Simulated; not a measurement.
FePt:
```
CELL_PARAMETERS angstrom
      2.72923     0.00000     0.00000
      0.00000     2.72923     0.00000
      0.00000     0.00000     3.76305
ATOMIC_POSITIONS crystal
  Fe 0.00000 0.00000 0.00000
  Pt 0.50000 0.50000 0.50000
```
The run started spin-polarised and ended ferromagnetic.

Relaxed with PBE. Special points in fractions of this cell's reciprocal vectors: Γ (0.000, 0.000, 0.000); X (0.000, 0.500, 0.000); M (0.500, 0.500, 0.000); Z (0.000, 0.000, 0.500); R (0.000, 0.500, 0.500); A (0.500, 0.500, 0.500).

### Question
List the band energies nearest the Fermi level at these points for PBE (plane waves, PAW).

### Answer
In eV from the Fermi level; about four levels below and three above (degenerate sets whole), none deeper than 8.9 eV; … stands for higher levels left out; points with the same levels are listed once.

```tsv
k	below	above
Γ ↑	-1.96 -0.52 -0.42 -0.42	2.10 9.37 11.63 11.63
X ↑	-2.63 -2.52 -2.14 -1.60	0.14 2.02 10.23
M ↑	-1.05 -0.55 -0.52 -0.52	0.57 1.63 1.63
Z ↑	-2.11 -2.11 -1.85 -0.81	15.44 15.60 …
R ↑	-0.60 -0.55 -0.49 -0.42	4.63 6.58 16.04
A ↑	-3.48 -3.48 -2.34 -1.77 -1.05	0.57 6.79 6.79
Γ ↓	-2.31 -2.31 -0.80 -0.72	0.58 1.69 1.69
X ↓	-2.42 -1.35 -1.14 -0.84	0.60 0.77 2.35
M ↓	-6.39 -4.89 -4.89 -4.66	0.95 1.25 1.68
Z ↓	-1.86 -1.86 -1.38 -0.56	0.19 0.51 0.51
R ↓	-2.16 -0.51 -0.42 -0.41	0.93 1.50 1.62
A ↓	-1.89 -1.51 -1.30 -1.30	0.81 0.95 1.76
```

Space group P4/mmm (L1₀ or tetragonal B2). Symmetry was held in the PBE relaxation. The final state is ferromagnetic, chosen from 5 collinear starts compared on coarse meshes (ties went to the first, and starts can fall back to one state), not a proven ground state. Textbook magnetic order: ferromagnetic. Spin–orbit coupling is left out wherever it is not named.

Potentials: the later of the program's two PAW sets.
